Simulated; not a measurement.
Question: Monolayer WN$_{4}$Si$_{2}$ (MA2Z4 (prismatic core, outer Z over the empty site)-type, P-6m2 in the vacuum cell, 7 atoms) is relaxed with r²SCAN+D4 in a plane-wave PAW code. What in-plane lattice and thickness result?

Answer: a = 2.891 Å; 6.95 Å between the outermost nuclei.

Band gap: 2.24 eV (indirect). Valence-band maximum: at Γ. Conduction-band minimum: at K. Ionisation potential (Kohn–Sham): 5.18 eV. Electron affinity (Kohn–Sham): 2.93 eV. Hole effective mass with spin–orbit coupling, in the valley at Γ: 1.2 mₑ. Gap with spin–orbit coupling: 2.23 eV. HSE06 ionisation potential: 5.53 eV. Bader charges: N -2.38 to -1.77, Si +3.19, W +1.93 e.

The layer was typed in or built on a layer type; whether it exists free-standing was not checked. The cell was relaxed with r²SCAN+D4 under the symmetry of its start; whether a distortion lowers the energy is not shown. The run is not spin-polarised. Scalar-relativistic: spin–orbit coupling is off unless named, which matters more the heavier the elements.

Potentials: the later of the program's two PAW sets.
